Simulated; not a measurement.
Given:

ZrSnF6:
```cif
data_F12Sn2Zr2
_chemical_formula_sum 'Sn2 Zr2 F12'
_space_group_name_H-M_alt 'P 1'
_space_group_IT_number 1
_cell_length_a 6.63650
_cell_length_b 5.23503
_cell_length_c 7.33158
_cell_angle_alpha 90.000
_cell_angle_beta 120.083
_cell_angle_gamma 90.000
loop_
_space_group_symop_operation_xyz
  'x, y, z'
loop_
_atom_site_label
_atom_site_type_symbol
_atom_site_fract_x
_atom_site_fract_y
_atom_site_fract_z
_atom_site_occupancy
Sn1 Sn 0.50000 0.95799 0.25000 1
Sn2 Sn 0.50000 0.04201 0.75000 1
Zr1 Zr 0.00000 0.51996 0.75000 1
Zr2 Zr 0.00000 0.48004 0.25000 1
F1 F 0.23470 0.80121 0.91603 1
F2 F 0.76530 0.80121 0.58397 1
F3 F 0.76530 0.19879 0.08397 1
F4 F 0.23470 0.19879 0.41603 1
F5 F 0.10872 0.30989 0.02686 1
F6 F 0.89128 0.30989 0.47314 1
F7 F 0.89128 0.69011 0.97314 1
F8 F 0.10872 0.69011 0.52686 1
F9 F 0.30653 0.33109 0.80986 1
F10 F 0.69347 0.33109 0.69014 1
F11 F 0.69347 0.66891 0.19014 1
F12 F 0.30653 0.66891 0.30986 1
```

This is the r²SCAN+D4-relaxed structure.

Q: All from DFT-r²SCAN+D4 with PAW potentials, unless another level is named. Give the Bader charges.

A: Sn +1.69, Zr +2.90, F -0.77 to -0.76 e.

Space group P2/c. The workflow started from an entry of the Crystallography Open Database (COD, 295 K). Whether it is the stable phase at ambient conditions was not checked. The r²SCAN+D4 relaxation kept the symmetry of its start; whether a distortion lowers the energy is not shown. No spin polarisation was allowed. Scalar-relativistic: spin–orbit coupling is off unless named, which matters more the heavier the elements.

Potentials: the later of the program's two PAW sets.
